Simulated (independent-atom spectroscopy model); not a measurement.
X-ray reflectivity of CeO₂ / GaN

Calculated: specular X-ray reflectivity by Parratt recursion with Névot-Croce roughness and Henke factors; no beam divergence or background; θ is the grazing angle of incidence, not 2θ. Photon energy 8047.8 eV; layers from the top.

```
layer  density (g/cm³)  thickness (nm)  roughness of its top (nm)
 CeO₂             7.07            4.33                       0.81
  GaN             6.15       substrate                       0.33
```

(θ (°), log₁₀ R): (0.100, -0.03), (0.150, -0.05), (0.200, -0.08), (0.250, -0.11), (0.300, -0.16), (0.350, -0.66), (0.400, -1.14), (0.450, -1.42), (0.500, -1.64), (0.550, -1.83), (0.600, -2.01), (0.650, -2.18), (0.700, -2.35), (0.750, -2.52), (0.800, -2.70), (0.850, -2.89), (0.900, -3.09), (0.950, -3.30), (1.000, -3.52), (1.050, -3.75), (1.100, -3.99), (1.150, -4.21), (1.200, -4.41), (1.250, -4.55), (1.300, -4.62), (1.350, -4.66), (1.400, -4.68), (1.450, -4.70), (1.500, -4.74), (1.550, -4.80), (1.600, -4.87), (1.650, -4.96), (1.700, -5.07), (1.750, -5.20), (1.800, -5.35), (1.850, -5.52), (1.900, -5.72), (1.950, -5.95), (2.000, -6.21), (2.050, -6.50), (2.100, -6.80), (2.150, -7.01), (2.200, -7.04), (2.250, -6.95), (2.300, -6.86), (2.350, -6.79), (2.400, -6.75), (2.450, -6.74), (2.500, -6.76), (2.550, -6.79)

The reflectivity stays below one half from 0.35° on. Away from its ends the grid shows 1 minimum deeper than 0.02 in log₁₀ R, and log₁₀ R is -6.8 at 2.55°.
